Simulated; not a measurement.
## LaSc₃S and its competing phases

These are results of DFT PBE, scalar-relativistic, plane waves, PAW, not measurements. Settings: cutoff 420 eV, Γ-centred meshes spaced at most about 0.3 Å⁻¹, and about 0.25 Å⁻¹ or finer for metals (2π included), Gaussian smearing. No spin polarisation.

Energies over the elements count from the elements' standard structures at the same level, with no fitted energy shifts.

These are static total energies at zero pressure. In LaS Fm-3m an odd number of electrons in the primitive cell allows no gap without spin; a larger cell or a magnetic state could open one. The reference form of S is held partly by dispersion forces, which this level lacks.

The competitors are the elements and 8 reference phases of this chemical system (from databases or known types: La10S19, La2S3, La3S4, LaS, LaS2, LaScS3, Sc2S3, ScS), relaxed at the same level; other known phases may be missing.

The candidate was reached from: MgNi3C type (Pm-3m).

```
CELL_PARAMETERS angstrom
5.01810 0.00000 0.00000
0.00000 5.01810 0.00000
0.00000 0.00000 5.01810
ATOMIC_POSITIONS crystal
La 0.00000 0.00000 0.00000
Sc 0.00000 0.50000 0.50000
Sc 0.50000 0.00000 0.50000
Sc 0.50000 0.50000 0.00000
S 0.50000 0.50000 0.50000
```

Problem. Where does it stand against these competitors?

Solution. Not stable. Its formation energy is -0.594 eV/atom. The lowest competing mixture at this composition is this:

| phase | space group | source | share of atoms | ΔE_f (eV/atom) |
| --- | --- | --- | --- | --- |
| Sc | - | element | 0.6000 | 0.000 |
| LaS | Fm-3m (No. 225) | Materials Project | 0.4000 | -2.173 |

The mixture lies at -0.869 eV/atom, and the candidate lies 0.28 eV/atom above it. The candidate matches no cell in the subsets of the Crystallography Open Database and the Materials Project at hand. A phase this far over the hull is unlikely to be made. It has the antiperovskite type.
